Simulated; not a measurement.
The relaxed structure here is a generated cell of Ti: the first start was made by placing the elements on the sites of a structure type, and the end was not matched to a known phase here, so it may be hypothetical. Known forms of Ti include space group No. 194.

The end point of a relaxation of Ti. These are PBEsol (plane waves to 420 eV, PAW, scalar-relativistic) values and carry that method's errors.

```
CELL_PARAMETERS angstrom
     -1.68628     1.68628     1.45364
      1.68628    -1.68628     1.45364
      1.68628     1.68628    -1.45364
ATOMIC_POSITIONS crystal
  Ti 0.50000 0.50000 0.00000
```

Q: Determine the symmetry and give the standard cell with its independent sites.

A: Space group I4/mmm (No. 139); a = 3.3726 Å, b = 3.3726 Å, c = 2.9073 Å, α = 90.00°, β = 90.00°, γ = 90.00°

```tsv
atom	site	symmetry	x	y	z
Ti	2b	4/mmm	0.0000	0.0000	0.5000
```

This is the AFLOW prototype A_tI2_139_a (A_a).

Q: Give the shortest distances between elements (the closest pairs, up to four, under 3.6 Å).

A: Ti–Ti 2.79 Å.

```yaml
volume_per_atom: 16.53 Å³
band_gap: zero (metallic)
Density of states at the Fermi level: about 1.9 states/eV/atom (0.05 eV Fermi–Dirac broadening, 21×21×21 k-mesh)
```

No spin polarisation in the result.

The run could not lose the symmetry of its start: the end is stationary, and may be a saddle point rather than a minimum.

It was reached from a disturbed copy of a Pm-3m (No. 221) cell (AFLOW prototype A_cP1_221_a (A_h)), against which it lies -0.75 eV/atom.
